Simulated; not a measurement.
CuF:
```cif
data_Cu4F4
_chemical_formula_sum 'Cu4 F4'
_space_group_name_H-M_alt 'F-43m'
_space_group_IT_number 216
_space_group_name_Hall 'F -4 2 3'
_cell_length_a 4.66590
_cell_length_b 4.66590
_cell_length_c 4.66590
_cell_angle_alpha 90.000
_cell_angle_beta 90.000
_cell_angle_gamma 90.000
loop_
_atom_site_label
_atom_site_type_symbol
_atom_site_symmetry_multiplicity
_atom_site_Wyckoff_symbol
_atom_site_fract_x
_atom_site_fract_y
_atom_site_fract_z
_atom_site_occupancy
Cu1 Cu 4 a 0.00000 0.00000 0.00000 1
F1 F 4 c 0.25000 0.25000 0.25000 1
```
(The calculation used a cell of 2 atoms; values per cell refer to that cell.)

Relaxed with LDA.

Task: Which orbitals make up the states near the Fermi level in LDA (plane waves, PAW)?

Result: Within 0.5 eV of the Fermi level: Cu 3d 87 %, F 2p 10 %. Projections are on Löwdin-orthogonalised atomic valence shells; empty p or d shells of many metals are not among them.

Task: Tabulate the density of states.

Result: States/eV per cell of 2 atoms, in 0.25 eV bins, energy from the Fermi level.

```
E (eV)  total  Cu 3d  F 2p  Cu 4s
------  -----  -----  ----  -----
-7.85    0.90   0.04  0.75   0.10
-7.60    5.25   0.27  4.35   0.57
-7.35    1.56   0.11  1.30   0.14
-7.10    2.25   0.15  1.98   0.09
-6.85    4.44   0.39  3.96   0.05
-6.60    9.61   0.97  8.57   0.00
-6.35    0.00   0.00  0.00   0.00
-6.10    0.00   0.00  0.00   0.00
-5.85    0.00   0.00  0.00   0.00
-5.60    0.00   0.00  0.00   0.00
-5.35    0.00   0.00  0.00   0.00
-5.10    0.00   0.00  0.00   0.00
-4.85    0.00   0.00  0.00   0.00
-4.60    0.00   0.00  0.00   0.00
-4.35    0.00   0.00  0.00   0.00
-4.10    0.00   0.00  0.00   0.00
-3.85    0.00   0.00  0.00   0.00
-3.60    0.00   0.00  0.00   0.00
-3.35    0.00   0.00  0.00   0.00
-3.10    0.00   0.00  0.00   0.00
-2.85    0.00   0.00  0.00   0.00
-2.60    0.00   0.00  0.00   0.00
-2.35    0.00   0.00  0.00   0.00
-2.10    0.00   0.00  0.00   0.00
-1.85    0.00   0.00  0.00   0.00
-1.60    1.25   1.19  0.01   0.01
-1.35    4.03   3.87  0.05   0.05
-1.10    9.62   9.35  0.15   0.06
-0.85    7.68   7.32  0.20   0.09
-0.60    5.73   5.21  0.24   0.14
-0.35    8.56   7.66  0.75   0.06
-0.10    3.34   2.83  0.45   0.04
0.15     0.25   0.12  0.04   0.08
0.40     0.17   0.04  0.03   0.10
0.65     0.18   0.02  0.02   0.11
0.90     0.19   0.02  0.02   0.13
1.15     0.20   0.01  0.03   0.14
1.40     0.22   0.01  0.03   0.16
1.65     0.24   0.01  0.03   0.17
1.90     0.25   0.01  0.03   0.19
2.15     0.28   0.01  0.03   0.20
2.40     0.30   0.01  0.03   0.21
2.65     0.32   0.01  0.03   0.23
2.90     0.34   0.01  0.04   0.24
3.15     0.37   0.01  0.04   0.26
3.40     0.40   0.01  0.04   0.27
3.65     0.44   0.01  0.04   0.29
3.90     0.48   0.01  0.04   0.31
4.15     0.49   0.01  0.04   0.30
4.40     0.51   0.01  0.04   0.28
4.65     0.52   0.01  0.04   0.26
```

The workflow started from an entry of the Crystallography Open Database (COD). Its standing as an ambient phase is unchecked. The cell was relaxed with LDA under the symmetry of its start. At this level the phase is mechanically unstable. The run is not spin-polarised. The volume moved by 32 % from the start of the relaxation. No Hubbard U is applied. Without spin polarisation and U, an open-shell compound can come out a false metal.

Potentials: the later of the program's two PAW sets.
